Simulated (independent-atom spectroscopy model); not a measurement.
Simulated: specular X-ray reflectivity by Parratt recursion with Névot-Croce roughness and Henke factors; no beam divergence or background; θ is the grazing angle of incidence, not 2θ. Photon energy 6930.3 eV (λ = 1.7890 Å).

**Question.** A film of Fe lies on Si (density 2.33 g/cm³, roughness 0.88 nm). What thickness, density and surface roughness give this curve?

```tsv
θ (°)	log₁₀ R
0.1	0.00
0.15	-0.01
0.2	-0.01
0.25	-0.02
0.3	-0.02
0.35	-0.04
0.4	-0.14
0.45	-0.90
0.5	-1.20
0.55	-1.10
0.6	-1.68
0.65	-2.35
0.7	-1.83
0.75	-1.85
0.8	-2.29
0.85	-2.87
0.9	-2.49
0.95	-2.37
1	-2.58
1.05	-3.07
1.1	-3.11
1.15	-2.86
1.2	-2.88
1.25	-3.14
1.3	-3.46
1.35	-3.37
1.4	-3.24
1.45	-3.31
1.5	-3.55
1.55	-3.72
1.6	-3.64
1.65	-3.58
1.7	-3.67
1.75	-3.85
1.8	-3.94
1.85	-3.89
1.9	-3.89
1.95	-3.97
2	-4.09
2.05	-4.14
2.1	-4.13
2.15	-4.15
2.2	-4.22
2.25	-4.30
2.3	-4.34
2.35	-4.36
2.4	-4.39
2.45	-4.44
2.5	-4.50
2.55	-4.54
2.6	-4.56
2.65	-4.59
2.7	-4.64
2.75	-4.69
2.8	-4.72
2.85	-4.75
2.9	-4.78
2.95	-4.82
3	-4.86
3.05	-4.90
```

**Answer.** The curve was made with thickness 20.6 nm, density 6.99 g/cm³ and roughness 0.17 nm. In a fit the fringe spacing fixes the thickness, the fringe contrast, and the critical angle where the film's is the higher one, the density, and the decay at high angle the roughness. Three successive clear minima on this grid, from 1.3° to 1.8°, give λ/(2Δsin θ) ≈ 21 nm without a refraction correction.
